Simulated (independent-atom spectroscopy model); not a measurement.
Calculated: angle-resolved photoelectron peak ratio of a uniform film on a substrate, with effective attenuation lengths from TPP-2M inelastic mean free paths (nominal band gaps) corrected for elastic scattering by the single-scattering albedo, Dirac-Hartree-Slater cross sections, magic-angle geometry in the dipole approximation. Angles are from the surface normal. Film Pt (20.68 g/cm³) on Si (2.33 g/cm³), photon energy 1486.7 eV, peaks Pt 4d5/2 (film) and Si 2s (substrate).

Attenuation lengths: 1.02 nm for the film peak in the film, 1.13 nm for the substrate peak in the film and 2.75 nm in the substrate.

Q: The model is R = R∞·[1 − exp(−d/(L_f cos θ))]/exp(−d/(L_s cos θ)), with L_f and L_s the lengths of the film and substrate peaks in the film, and R∞ = 5.627 the ratio of the two bulk signals. How thick is the film?

```
emission angle (°)  film/substrate ratio
                 0                  2.53
                10                  2.57
                20                  2.72
                30                  2.99
                40                  3.47
                45                  3.83
                50                  4.32
                55                  5.00
```

A: d = 0.39 nm. At normal emission 1 − exp(−d/L_f) = 0.318 and exp(−d/L_s) = 0.708, which gives R ≈ 2.53.
